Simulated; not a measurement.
A run. Input:

Input:
```yaml
crystal:
  lattice:
    - [7.0844644524, 0.0, 0.0]
    - [0.0, 7.0844644524, 0.0]
    - [0.0, 0.0, 7.0844644524]
  atoms:
    - { symbol: Mg, position: [0.0, 0.0, 0.0] }
    - { symbol: Mg, position: [0.5, 0.0, 0.5] }
    - { symbol: Mg, position: [0.5, 0.5, 0.0] }
    - { symbol: Mg, position: [0.0, 0.5, 0.5] }
    - { symbol: Te, position: [0.3873914093, 0.3873914093, 0.3873914093] }
    - { symbol: Te, position: [0.6126085907, 0.6126085907, 0.6126085907] }
    - { symbol: Te, position: [0.1126085907, 0.6126085907, 0.8873914093] }
    - { symbol: Te, position: [0.8873914093, 0.3873914093, 0.1126085907] }
    - { symbol: Te, position: [0.8873914093, 0.1126085907, 0.6126085907] }
    - { symbol: Te, position: [0.1126085907, 0.8873914093, 0.3873914093] }
    - { symbol: Te, position: [0.6126085907, 0.8873914093, 0.1126085907] }
    - { symbol: Te, position: [0.3873914093, 0.1126085907, 0.8873914093] }
kpoints:
  mp_grid: { grid: [4, 4, 4] }
  band_path:
    path:
      - [[0.0, 0.0, 0.0], [0.0, 0.5, 0.0], [0.5, 0.5, 0.0], [0.0, 0.0, 0.0], [0.5, 0.5, 0.5], [0.0, 0.5, 0.0]]  # Γ-X-M-Γ-R-X
      - [[0.5, 0.5, 0.5], [0.5, 0.5, 0.0], [0.5, 0.0, 0.0]]  # R-M-X_1
      - [VBM, CBM]
    npoints: 16
hamiltonian:
  xc: r2scan
  pseudopotentials: { kind: paw }
scf:
  n_extra_bands: 24
  convergence: { dr2_threshold: 0.0000000001 }
  occupations: { method: fixed }
checkpoint: { write: static.run }
output:
  forces: true
  stress: true
  eigenvalues: true
  cutoff_correction: 700 eV
  dos:
    e_range: [-15.0, 12.0]
    de: 0.05
    nscf_kmesh: { grid: [6, 6, 6] }
    projected: { site_lists: { cell: [Mg, Te] } }
```

Output (shortened):

```
Pseudopotential: Mg, paw, valence charge 10
Pseudopotential: Te, paw, valence charge 16
Functional definition: r2SCAN
Crystal: 12 atoms, lattice volume = 355.567 Å³
Basis set: ecut = 500 eV, 9045 PW (Γ), exchange–correlation on 216×216×216 points (64 copies of the dense FFT grid, shifted against one another)
Bands: 108, of which v1, the nominal top of the filled ones, is band 84 counted from 1 (83 counted from 0)
Symmetry: 24 space group operations
Space group: Pa-3 (ITA 205), of the structure as read, at distance tolerance 7.1e-5 Å
k-points: 11 of 64
SCF iter   1: F=—  HF=-63672.615304 eV  |F-HF|=—  |Δ(HF+E_count)|=         —  Δρ=4.42e-3  dr2=3.48e-2  dr2_τ=1.21e-2  ethr=1.77e-3  ⟨swp⟩=4.5  Hψ=3721  notcnv=0  defer=236
preconditioner: auto → Resta (q_TF=auto, 2.408 Å⁻¹)
SCF iter   2: F=—  HF=-63672.773220 eV  |F-HF|=—  |Δ(HF+E_count)|=   1.58e-1  Δρ=2.35e-3  dr2=1.95e-2  dr2_τ=2.42e-4  ethr=2.07e-5  ⟨swp⟩=3.0  Hψ=2359  notcnv=0  defer=234
SCF iter   3: F=—  HF=-63672.777429 eV  |F-HF|=—  |Δ(HF+E_count)|=   4.21e-3  Δρ=7.19e-4  dr2=2.15e-3  dr2_τ=4.99e-5  ethr=1.16e-5  ⟨swp⟩=2.1  Hψ=1266  notcnv=0  defer=234
SCF iter   4: F=—  HF=-63672.778053 eV  |F-HF|=—  |Δ(HF+E_count)|=   6.24e-4  Δρ=1.39e-4  dr2=5.20e-5  dr2_τ=1.38e-6  ethr=1.28e-6  ⟨swp⟩=2.1  Hψ=1863  notcnv=0  defer=234
SCF iter   5: F=—  HF=-63672.778061 eV  |F-HF|=—  |Δ(HF+E_count)|=   7.72e-6  Δρ=3.78e-5  dr2=3.50e-6  dr2_τ=2.80e-7  ethr=3.10e-8  ⟨swp⟩=2.0  Hψ=1893  notcnv=0  defer=219
SCF iter   6: F=—  HF=-63672.778179 eV  |F-HF|=—  |Δ(HF+E_count)|=   1.18e-4  Δρ=1.17e-5  dr2=2.43e-7  dr2_τ=1.09e-8  ethr=2.08e-9  ⟨swp⟩=2.0  Hψ=1893  notcnv=0  defer=219
SCF iter   7: F=—  HF=-63672.778179 eV  |F-HF|=—  |Δ(HF+E_count)|=   9.83e-8  Δρ=3.43e-6  dr2=5.83e-8  dr2_τ=1.29e-9  ethr=1.45e-10  ⟨swp⟩=2.0  Hψ=1893  notcnv=0  defer=219
SCF iter   8: F=—  HF=-63672.778179 eV  |F-HF|=—  |Δ(HF+E_count)|=   1.58e-8  Δρ=7.15e-7  dr2=1.27e-9  dr2_τ=8.59e-11  ethr=3.47e-11  ⟨swp⟩=2.2  Hψ=1717  notcnv=0  defer=219
SCF iter  10: F=-63672.778179 eV  HF=-63672.778179 eV  |F-HF|=0.00e0  |Δ(HF+E_count)|=  5.82e-11  Δρ=3.68e-8  dr2=5.10e-12  dr2_τ=1.33e-13  ethr=1.00e-12  ⟨swp⟩=16.0  Hψ=8083  notcnv=0
SCF 1 converged in 10 iterations: F = -63672.778179 eV  dr2 = 5.10e-12
NSCF: frozen V_eff on 24 k-points
NSCF: frozen V_eff on 24 k-points
NSCF: frozen V_eff on 24 k-points
NSCF: frozen V_eff on 12 k-points
NSCF: frozen V_eff on 14 k-points
NSCF: frozen V_eff on 6 k-points
NSCF: frozen V_eff on 14 k-points
NSCF: frozen V_eff on 14 k-points
NSCF: frozen V_eff on 3 k-points
NSCF: frozen V_eff on 11 k-points
NSCF: frozen V_eff on 131 k-points
NSCF: frozen V_eff on 24 k-points
SCF converged after 10 iterations
Free energy (F): -63672.778179 eV
Harris-Foulkes:  -63672.778179 eV  (|F-HF|=0.00e0)
Internal energy: -63672.778179 eV  (E = F + TS)
E sigma→0 (E₀):  -63672.778179 eV
Estimated correction to a cutoff of 700 eV: -0.010247 eV
Fermi energy:    7.414694 eV
--- Per-component energies (eV) ---
  E_band       = -3677.832569
  E_kinetic    = 1745.321837
  E_local      = -16639.420871  (includes V_loc(G=0)·N_el)
  E_nonlocal   = -2097.852289
  E_hartree    = 8807.970183
  E_xc         = -1030.588924
  E_vxc        = -1049.805252  (∫ρ·V_xc dr)
  E_paw        = -38682.333035  (= ΣΔE_a)
  E_vpaw       = -3315.703277  (= ΣTr[D̂ρ^β])
  E_aug_tail   = -0.000323  (compensation charges beyond the density's cutoff)
  E_vtau       = 63.687265  (kinetic-family band-sum trace: ∫τ·v_τ [+ j·A + Jᵃ·Aᵃ] dr)
  E_ewald      = -15778.048768
  E_core_change = 2.174011  (= ΣΔE_core)
  E_smearing   =  0.000000  (= −TS)
  E_closure    = 0.000000  (closes the sum)
  Σ components = -63672.778179   (vs F -63672.778179, Δ=0.00e0)
  [band-id]    e_kinetic+e_local+e_nonlocal+2·e_hartree+e_vxc+e_vpaw+e_augmentation_tail+e_vtau = -3677.832545   (vs E_band -3677.832569, Δ=2.46e-5)
--- Forces (eV/Å), atoms counted from 1 ---
  atom   1  Mg     0.00000000     0.00000000     0.00000000
  atom   2  Mg     0.00000000     0.00000000     0.00000000
  atom   3  Mg     0.00000000     0.00000000     0.00000000
  atom   4  Mg     0.00000000     0.00000000     0.00000000
  atom   5  Te     0.00059870     0.00059870     0.00059870
  atom   6  Te    -0.00059870    -0.00059870    -0.00059870
  atom   7  Te    -0.00059870    -0.00059870     0.00059870
  atom   8  Te     0.00059870     0.00059870    -0.00059870
  atom   9  Te     0.00059870    -0.00059870    -0.00059870
  atom  10  Te    -0.00059870     0.00059870     0.00059870
  atom  11  Te    -0.00059870     0.00059870    -0.00059870
  atom  12  Te     0.00059870    -0.00059870     0.00059870
  max |Σ_I F_I| component: 2.06e-18 eV/Å
--- Stress (GPa, compression-positive) ---
        0.002983       0.000000       0.000000
        0.000000       0.002983       0.000000
        0.000000       0.000000       0.002983
  P = ⅓ Tr σ = 0.0030 GPa (0.030 kbar)
--- Band table (eV; the first three rows and the last of 11) ---
  k-point 0: bands = ["-71.3437", "-71.3437", "-71.3437", "-71.3437", "-36.4451", "-36.4451", "-36.4451", "-36.4451", "-36.4400", "-36.4400", "-36.4400", "-36.4399", "-36.4399", "-36.4399", "-36.4399", "-36.4399", "-29.9426", "-29.9426", "-29.9426", …
  k-point 1: bands = ["-71.3437", "-71.3437", "-71.3437", "-71.3437", "-36.4451", "-36.4451", "-36.4451", "-36.4451", "-36.4400", "-36.4400", "-36.4400", "-36.4399", "-36.4399", "-36.4399", "-36.4399", "-36.4399", "-29.9426", "-29.9426", "-29.9424", …
  k-point 2: bands = ["-71.3437", "-71.3437", "-71.3437", "-71.3437", "-36.4451", "-36.4451", "-36.4451", "-36.4451", "-36.4400", "-36.4400", "-36.4400", "-36.4400", "-36.4399", "-36.4399", "-36.4399", "-36.4399", "-29.9426", "-29.9426", "-29.9420", …
  k-point 10: bands = ["-71.3437", "-71.3437", "-71.3437", "-71.3437", "-36.4451", "-36.4451", "-36.4451", "-36.4451", "-36.4400", "-36.4400", "-36.4400", "-36.4400", "-36.4399", "-36.4399", "-36.4399", "-36.4399", "-29.9423", "-29.9423", "-29.9423", …
```

Cost: around 10 core-minutes (rough) on shared cores.

The workflow started from a Materials Project entry (that database holds measured and hypothetical structures alike); the Crystallography Open Database files this formula in space group No. 205, but the cells were not matched. Its standing as an ambient phase is unchecked. The r²SCAN relaxation kept the symmetry of its start; its stability against distortions is not shown here. Scalar-relativistic: spin–orbit coupling is off unless named, which matters more the heavier the elements.

Potentials: the later of the program's two PAW sets.

The program is a plane-wave DFT code.
